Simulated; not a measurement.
Al₃Pt₂ (space group P-3m1)

```
CELL_PARAMETERS angstrom
      4.17284     0.00000     0.00000
     -2.08642     3.61379     0.00000
      0.00000     0.00000     5.15050
ATOMIC_POSITIONS crystal
  Al 0.00000 0.00000 0.00000
  Al 0.33333 0.66667 0.64670
  Al 0.66667 0.33333 0.35330
  Pt 0.33333 0.66667 0.16507
  Pt 0.66667 0.33333 0.83493
```

The slice is a (1 -1 0 0) plane (indices of the conventional cell) through the point (0.333, 0.667, 0.165) (fractional), spanned by u = [110] and v = [001] in vectors of this cell: u (4.17 Å) and v (5.15 Å, at 90° to u). It covers one period; positions are fractions (u, v).

Computed with LDA (plane waves to 420 eV, PAW, scalar-relativistic). k mesh 13×13×9. Inside the PAW spheres the values are not all-electron values, and peaks at nuclei hang on which shells count as valence. Al3Pt2 is run without spin polarisation. Al3Pt2 was relaxed with its symmetry unable to fall. Spin-orbit coupling is left out, though Pt is heavy. This structure of Al3Pt2 comes from the Materials Project and wasn't matched to a measured cell, so whether it has been observed is unchecked.

Three fields on this plane, each scaled to ten steps between its own extremes (0 low, 9 high; the total valence density on a logarithmic scale, the potential cut 8 eV below its top; x marks points blanked near nuclei; v = 0 in the bottom row):

Map A
```
|xxxxxxx1233444443321xxxxxx|
|xxxxxx212334444433212xxxxx|
|xxxxxx112334444433211xxxxx|
|xxxxx11123344444332111xxxx|
|xxxx1112234444444322111xxx|
|xx21111223444444432211112x|
|11111112233444443322111111|
|22222222233444443322222222|
|44333222333444443332223334|
|55444333333344433333334445|
|xxx555443333444333344555xx|
|xxxxx55544334443344555xxxx|
|xxxxxx665444444444566xxxxx|
|xxxxxx776544444445677xxxxx|
|xxxxxxx7654444444567xxxxxx|
|xxxxxxx7654444444567xxxxxx|
|xxxxxxx6554443444556xxxxxx|
|xxxxxxx5544333334455xxxxxx|
|xxxxxx444333333333444xxxxx|
|xxxxxx443222222222344xxxxx|
|xxxxx65432111111123456xxxx|
|xxxx8764321100011234678xxx|
|99998765431000001345678999|
|77776665432100012345666777|
|44444555543100013455554444|
|xx22334555421112455543322x|
|xxxx2235555321235555322xxx|
|xxxxx23455543234555432xxxx|
|xxxxxx234554333455432xxxxx|
|xxxxxx224444333444422xxxxx|
|xxxxxxx2344433344432xxxxxx|
|xxxxxxx2234443444322xxxxxx|
```

Map B
```
|xxxxxxx7644333334467xxxxxx|
|xxxxxx975443333344579xxxxx|
|xxxxxx865444333444568xxxxx|
|xxxxx97554444444445579xxxx|
|xxxx9765444455544445679xxx|
|xx98765444555555544456789x|
|77765544445566655444455677|
|65554444455666665544444555|
|54444344455677765544434444|
|44443334456677766544333444|
|xxx333444556777655444333xx|
|xxxxx44445566666554444xxxx|
|xxxxxx444455565554444xxxxx|
|xxxxxx444444555444444xxxxx|
|xxxxxxx3333444443333xxxxxx|
|xxxxxxx3333333333333xxxxxx|
|xxxxxxx3222222222223xxxxxx|
|xxxxxxx2211111111122xxxxxx|
|xxxxxx221111000111122xxxxx|
|xxxxxx221100000001122xxxxx|
|xxxxx32210000000001223xxxx|
|xxxx4322110000000112234xxx|
|66554332110000000112334556|
|77665432211000001122345667|
|88876543221100011223456788|
|xx98765432111011123456789x|
|xxxx9765432111112345679xxx|
|xxxxx97543221112234579xxxx|
|xxxxxx865432222234568xxxxx|
|xxxxxx975432222234579xxxxx|
|xxxxxxx7543322233457xxxxxx|
|xxxxxxx8643322233468xxxxxx|
```

Map C
```
|xxxxxxx0467666667640xxxxxx|
|xxxxxx015666656666510xxxxx|
|xxxxxx035665555566530xxxxx|
|xxxxx01456544444565410xxxx|
|xxxx0045665433345665400xxx|
|xx00145665432223456654100x|
|00134677654321234567764310|
|23356777654321234567776533|
|23356777654321234567776533|
|00134667654322234567664310|
|xxx014566653323356665410xx|
|xxxxx14566544444566541xxxx|
|xxxxxx246666555666642xxxxx|
|xxxxxx036777777777630xxxxx|
|xxxxxxx3578888888753xxxxxx|
|xxxxxxx2578999998752xxxxxx|
|xxxxxxx2579999999752xxxxxx|
|xxxxxxx3689999999863xxxxxx|
|xxxxxx036899999998630xxxxx|
|xxxxxx157889999988751xxxxx|
|xxxxx04678888888887640xxxx|
|xxxx1467787777777877641xxx|
|00024677877666667787764200|
|11245778876555556788775421|
|00135678776544456778765310|
|xx00256777654445677765200x|
|xxxx0156776544456776510xxx|
|xxxxx02567655555676520xxxx|
|xxxxxx036666555666630xxxxx|
|xxxxxx025676666676520xxxxx|
|xxxxxxx0567766677650xxxxxx|
|xxxxxxx0467776777640xxxxxx|
```

Task: Assign the maps to these fields: electron localisation function (ELF); valence electron density; electrostatic potential energy of an electron, from the cell's mean.

Result: A is the electron localisation function (ELF); B is the valence electron density; C is the electrostatic potential energy of an electron, from the cell's mean.
